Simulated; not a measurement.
A trial structure of VMo2S4 was built thus: species swapped into a database cell of Ta2AgS4 (P-3m1, No. 164), with Mo on the Ta sites and V on the Ag sites. Its size is a rough estimate.

```cif
data_structure
_symmetry_space_group_name_H-M 'P-3m1'
_symmetry_Int_Tables_number 164
_cell_length_a 3.3497
_cell_length_b 3.3497
_cell_length_c 13.8794
_cell_angle_alpha 90.000
_cell_angle_beta 90.000
_cell_angle_gamma 120.000
_cell_volume 134.87
loop_
_atom_site_label
_atom_site_type_symbol
_atom_site_symmetry_multiplicity
_atom_site_Wyckoff_symbol
_atom_site_fract_x
_atom_site_fract_y
_atom_site_fract_z
_atom_site_occupancy
V1 V 1 b 0.00000 0.00000 0.50000 1
Mo1 Mo 2 c 0.00000 0.00000 0.24274 1
S1 S 2 d 0.66667 0.33333 0.35527 1
S2 S 2 d 0.33333 0.66667 0.86521 1
```

Computed with DFT PBE, scalar-relativistic, plane waves, PAW. Cutoff 420 eV, Gaussian smearing, Γ-centred meshes. Cell and atoms relax first on a coarse mesh, the cell is then made exact in the group found at 0.06 to 0.08 Å, and last on a converged mesh; the steps can't lower the symmetry of their start. Collinear spin, starting moments V 2.0; Mo 1.0 (×2) μB; the moments died out early, so the last step has no spin.

A guess keeps its type if space group and coordination stay and the shape of the cell changes little (axis ratios within about 15 %, angles within 6°); the volume may change.

**Question.** Does this structure survive the relaxation?

**Answer.** It keeps its type. The symmetry stays P-3m1 (No. 164). The volume per atom shrinks by 9.7 %, from 19.3 to 17.4 Å³. The shortest distance goes from 2.45 Å (Mo–S) to 2.38 Å (V–S). The ratio c/a of the conventional cell changes by a factor of 1.02. Counting neighbours within 15 % of an atom's shortest distance, the start has Mo 6, S 3/6, V 6 and the end Mo 6, S 3/6, V 6.

The last run used a 12×12×4 mesh (in the run's order of axes) for its 7-atom cell and Gaussian smearing of 0.10 eV. Weakly bound directions are ill-defined at this level, which has no dispersion term. An odd number of electrons in the primitive cell allows no gap without spin; a larger cell or a magnetic state could open one. No Hubbard U is applied to the 3d shell of V. Trial moments died out on the coarse mesh, so the last step has no spin; another magnetic start might hold. A later test with randomly moved atoms came back to the same energy, though modes that don't fit the test's cell weren't probed.

In counts of neighbours, a slash parts the counts of unlike sites.

Of two of the runs behind this (PBE cell relaxation; inputs of 7 atoms), the shorter needed 38 s of wall time and the longer 2.9 min, on one thread of Arm Neoverse V1. Launch command: `dft run input.yaml --threads 1 --pin off --max-ram 2560MiB --backend cpu --events-out ev --progress --plain --runs-dir out`. The hosts were shared, so the times are rough. The program was a development build.
